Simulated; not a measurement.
MgIn$_{2}$O$_{4}$:
```
CELL_PARAMETERS angstrom
     -2.41869     2.41869     4.99205
      2.41869    -2.41869     4.99205
      2.41869     2.41869    -4.99205
ATOMIC_POSITIONS crystal
  In 0.50000 0.50000 0.00000
  In 0.25000 0.75000 0.50000
  Mg 0.00000 0.00000 0.00000
  O  0.32649 0.84338 0.94983
  O  0.89355 0.37666 0.05017
  O  0.15662 0.10645 0.48311
  O  0.62334 0.67351 0.51689
```

This is the PBE-relaxed structure.

Task: All from PBE (plane waves, PAW), unless another level is named. Estimate the electron effective mass.

Result: 0.30 mₑ (isotropic).

Task: Next, the formation energy from the elements (no fitted shifts)?

Result: -1.65 eV/atom.

Task: Give the smallest direct gap on the standard path.

Result: 1.45 eV.

Task: Next, the valence-band maximum?

Result: on the X–P line, 4 % of the way from X.

Task: Predict the conduction-band minimum.

Result: at Γ.

Space group I-4. A made-up cell: these elements were put on the sites of a structure type; neither database checked (COD, Materials Project) lists it. Whether it is the stable phase at ambient conditions was not checked. Symmetry was held in the PBE relaxation; whether a distortion lowers the energy is not shown. The references are the lowest solids computed at this level, not always the standard phases (solids in place of the gases). Spin–orbit coupling is left out wherever it is not named.

Potentials: the earlier of the program's two PAW sets.
